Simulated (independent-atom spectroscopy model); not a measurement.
# X-ray reflectivity of SiO₂ / ZnSe / Cu / CoSi₂ / InP

Model calculation of the specular X-ray reflectivity by Parratt recursion with Névot-Croce roughness and Henke factors; no beam divergence or background; θ is the grazing angle of incidence, not 2θ. Photon energy 8047.8 eV; layers from the top.

| layer | density (g/cm³) | thickness (nm) | roughness of its top (nm) |
| --- | --- | --- | --- |
| SiO₂ | 2.04 | 49.8 | 0.79 |
| ZnSe | 4.84 | 5.67 | 0.84 |
| Cu | 8.93 | 7.59 | 0.22 |
| CoSi₂ | 4.47 | 19.8 | 0.69 |
| InP | 4.81 | substrate | 0.17 |

(θ (°), log₁₀ R): (0.060, 0.00), (0.070, 0.00), (0.080, 0.00), (0.090, -0.01), (0.100, -0.01), (0.110, -0.01), (0.120, -0.01), (0.130, -0.01), (0.140, -0.01), (0.150, -0.01), (0.160, -0.01), (0.170, -0.02), (0.180, -0.02), (0.190, -0.02), (0.200, -0.04), (0.210, -0.07), (0.220, -0.52), (0.230, -0.14), (0.240, -0.09), (0.250, -0.16), (0.260, -0.26), (0.270, -0.15), (0.280, -0.10), (0.290, -0.11), (0.300, -0.16), (0.310, -0.23), (0.320, -0.21), (0.330, -0.18), (0.340, -0.19), (0.350, -0.24), (0.360, -0.34), (0.370, -0.43), (0.380, -0.44), (0.390, -0.43), (0.400, -0.47), (0.410, -0.58), (0.420, -0.75), (0.430, -0.90), (0.440, -0.91), (0.450, -0.88)

The reflectivity stays below one half from 0.36° on. Away from its ends the grid shows 4 minima deeper than 0.02 in log₁₀ R, and log₁₀ R is -0.9 at 0.45°.
